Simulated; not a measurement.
BaO:
```xyz
2
Lattice="0.0000 2.7718 2.7718 2.7718 0.0000 2.7718 2.7718 2.7718 0.0000" Properties=species:S:1:pos:R:3 pbc="T T T"
Ba     0.0000     0.0000     0.0000
O      2.7718     2.7718     2.7718
```

Cartesian axes are those of the cell as given.

Problem. Give the high-frequency dielectric tensor and the Born effective charge tensors of the independent atoms from DFPT, plane-wave PAW r²SCAN.

Solution. 
ε∞:
```
3.88  0.00  0.00
0.00  3.88  0.00
0.00  0.00  3.88
```
Z* of atom 1 (Ba), rows: field, columns: displacement, in e:
```
2.71  0.00  0.00
0.00  2.71  0.00
0.00  0.00  2.71
```
Z* of atom 2 (O), rows: field, columns: displacement, in e:
```
-2.71   0.00   0.00
 0.00  -2.71   0.00
 0.00   0.00  -2.71
```

Static charges for comparison (Bader): Ba1 +1.48, O2 -1.48 e. Born charges measure polarisation by displacement and can exceed these by far.

Space group Fm-3m (rock salt). The cell was relaxed with r²SCAN under the symmetry of its start. Spin–orbit coupling is left out wherever it is not named.

Potentials: the earlier of the program's two PAW sets. The files were generated under PBE; for other functionals the program regenerates the frozen cores, and for LDA and PBEsol the local potential too.
